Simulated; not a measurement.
Level of theory: DFT PBE, scalar-relativistic, plane waves, PAW. Settings: cutoff 420 eV, Γ-centred meshes spaced at most about 0.3 Å⁻¹, and about 0.25 Å⁻¹ or finer for metals (2π included), Gaussian smearing. No spin polarisation.

All energies are static (0 K, no zero-point motion).

Two forms of CoSnTeN were relaxed alike.

A.

Space group Pm (No. 6). a = 6.150 Å, b = 3.559 Å, c = 7.136 Å, α = 90.00°, β = 91.70°, γ = 90.00°
| atom | site | symmetry | x | y | z |
| --- | --- | --- | --- | --- | --- |
| Co | 1b | m | 0.2132 | 0.5000 | 0.3606 |
| Co | 1a | m | 0.6254 | 0.0000 | 0.3481 |
| Sn | 1a | m | 0.3362 | 0.0000 | 0.7344 |
| Sn | 1b | m | 0.8363 | 0.5000 | 0.7415 |
| Te | 1b | m | 0.5005 | 0.5000 | 0.1306 |
| Te | 1a | m | 0.9925 | 0.0000 | 0.2172 |
| N | 1b | m | 0.1628 | 0.5000 | 0.6100 |
| N | 1a | m | 0.6663 | 0.0000 | 0.6051 |

B.

Space group P3m1 (No. 156). a = 3.402 Å, b = 3.402 Å, c = 7.879 Å, α = 90.00°, β = 90.00°, γ = 120.00°
```tsv
atom	site	symmetry	x	y	z
Co	1a	3m.	0.0000	0.0000	0.0689
Sn	1a	3m.	0.0000	0.0000	0.7385
Te	1c	3m.	0.6667	0.3333	0.2519
N	1b	3m.	0.3333	0.6667	0.8971
```

Question: Which would you expect to be lower, and how large is the difference?

Answer: A is lower, by 238 meV/atom. A has space group Pm (No. 6), 19.5 Å³/atom and no gap on its mesh; B has space group P3m1 (No. 156), 19.7 Å³/atom and no gap. Counting N or Te atoms around Co and Sn (for each partner element, those within 1.25 times its shortest distance or 1.15 times the sum of covalent radii, where it is the nearest in units of that sum or under 1.3; a plus sign parts groups by distance over the sum of covalent radii; a slash parts the counts of unlike sites), A has Co 4, Sn 3+2+2/3+5 and B has Co 3+3, Sn 3. Even the lower one lies +0.20 eV/atom against the reference forms of the elements (uncorrected), so neither is stable at this level. In A, around Co on its first site lie 1 N at 1.82 Å and 3 Te at 2.44–2.45 Å; around Sn on its first site lie 3 N at 2.24–2.25 Å, 3 Co at 3.28–3.32 Å, 2 Te at 3.47 Å, 6 Sn at 3.55–3.56 Å, 2 Te at 4.10–4.20 Å and 3 N at 4.20–4.21 Å; around Te on its first site lie 3 Co at 2.45–2.47 Å; N on its first site is surrounded by 1 Co at 1.82 Å and 3 Sn at 2.24 Å; 4 more sites not described. In B, around Co lie 3 N at 2.39 Å, 3 Te at 2.44 Å and 1 Sn at 2.60 Å; around Sn lie 3 N at 2.33 Å and 1 Co at 2.60 Å; Te has 3 Co at 2.44 Å; N has 3 Sn at 2.33 Å and 3 Co at 2.39 Å. Origin: A, invented, then shaken at random and relaxed again; B, invented.

No dispersion correction is applied, so the spacing and binding between layers, chains or molecules are poorly described (P3m1), and this can change margins and order among such cells. Spin–orbit coupling, which can matter for Te, is left out. A magnetic state wasn't ruled out in cells without spin, among them Pm, P3m1. Cells relaxed within their symmetry can be saddle points.
